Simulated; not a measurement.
In$_{2}$O$_{3}$:
```xyz
10
Lattice="2.7562 1.5913 4.8455 -2.7562 1.5913 4.8455 0.0000 -3.1826 4.8455" Properties=species:S:1:pos:R:3 pbc="T T T"
In     0.0000     0.0000     2.0721
In     0.0000     0.0000    12.4644
In     0.0000     0.0000     5.1962
In     0.0000     0.0000     9.3404
O      0.8154    -1.7702     8.4797
O     -0.8154     1.7702     6.0569
O      1.1253     1.5913     8.4797
O     -1.1253    -1.5913     6.0569
O     -1.9408     0.1789     8.4797
O      1.9408    -0.1789     6.0569
```

Relaxed with PBEsol. Special points in fractions of this cell's reciprocal vectors: Γ (0.000, 0.000, 0.000); T (0.500, 0.500, 0.500); H2 (0.761, 0.239, 0.500); H0 (0.500, -0.239, 0.239); L (0.500, 0.000, 0.000); S0 (0.369, -0.369, 0.000); S2 (0.631, 0.000, 0.369); F (0.500, 0.000, 0.500).

**Question.** List the band energies nearest the valence-band maximum at these points for plane-wave PAW PBEsol.

**Answer.** In eV from the valence-band maximum; about four levels below and three above (degenerate sets whole), none deeper than 8.9 eV; points with the same levels are listed once.

```json
[
 {"k": "Γ", "below": "-0.27 -0.27 -0.05 -0.05", "above": "1.11 5.36 6.11"},
 {"k": "T", "below": "-0.20 -0.20 -0.20 -0.20", "above": "4.26 4.26 7.02 7.02"},
 {"k": "H2", "below": "-0.35 -0.35 -0.16 -0.16", "above": "5.44 5.44 5.75 5.75"},
 {"k": "L", "below": "-0.74 -0.74 -0.07 -0.07", "above": "4.82 4.82 5.73 5.73"},
 {"k": "S0", "below": "-0.47 -0.27 -0.21 -0.08", "above": "5.15 5.38 5.58"},
 {"k": "F", "below": "-0.56 -0.35 -0.09 -0.04", "above": "5.04 5.38 6.33"}
]
```

Space group R-3c (corundum). The first step of the workflow began from a Materials Project structure, measured or hypothetical; the Crystallography Open Database files this formula in space group No. 167, but the cells were not matched. It is not the phase usual at ambient conditions (space group No. 206). The PBEsol relaxation kept the symmetry of its start; its stability against distortions is not shown here. Spin–orbit coupling is left out wherever it is not named.

Potentials: the later of the program's two PAW sets.
